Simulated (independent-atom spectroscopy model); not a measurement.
Calculated: specular X-ray reflectivity by Parratt recursion with Névot-Croce roughness and Henke factors; no beam divergence or background; θ is the grazing angle of incidence, not 2θ. Photon energy 8047.8 eV (λ = 1.5406 Å).

Q: A film of AlN lies on InP (density 4.81 g/cm³, roughness 0.61 nm). What thickness, density and surface roughness give this curve?

(θ (°), log₁₀ R): (0.100, -0.01), (0.150, -0.01), (0.200, -0.02), (0.250, -0.05), (0.300, -1.01), (0.350, -1.05), (0.400, -1.80), (0.450, -3.06), (0.500, -2.24), (0.550, -2.26), (0.600, -2.76), (0.650, -3.91), (0.700, -3.25), (0.750, -3.04), (0.800, -3.28), (0.850, -4.08), (0.900, -4.48), (0.950, -3.82), (1.000, -3.80), (1.050, -4.21), (1.100, -5.63), (1.150, -4.81), (1.200, -4.42), (1.250, -4.55), (1.300, -5.15), (1.350, -6.89), (1.400, -5.24), (1.450, -5.06), (1.500, -5.30), (1.550, -6.10), (1.600, -6.41), (1.650, -5.75), (1.700, -5.71), (1.750, -6.05), (1.800, -6.81), (1.850, -6.62), (1.900, -6.31), (1.950, -6.38), (2.000, -6.77), (2.050, -7.22), (2.100, -7.02), (2.150, -6.91), (2.200, -7.06), (2.250, -7.41), (2.300, -7.62), (2.350, -7.53), (2.400, -7.53), (2.450, -7.72), (2.500, -7.98), (2.550, -8.10), (2.600, -8.09), (2.650, -8.17), (2.700, -8.36), (2.750, -8.55), (2.800, -8.64), (2.850, -8.70), (2.900, -8.82), (2.950, -8.99)

A: The curve was made with thickness 18.5 nm, density 2.96 g/cm³ and roughness 0.9 nm. In a fit the fringe spacing fixes the thickness, the fringe contrast the density (the film is lighter than the substrate, whose critical angle can dominate), and the decay at high angle the roughness. Three successive clear minima on this grid, from 1.8° to 2.3°, give λ/(2Δsin θ) ≈ 18 nm without a refraction correction.
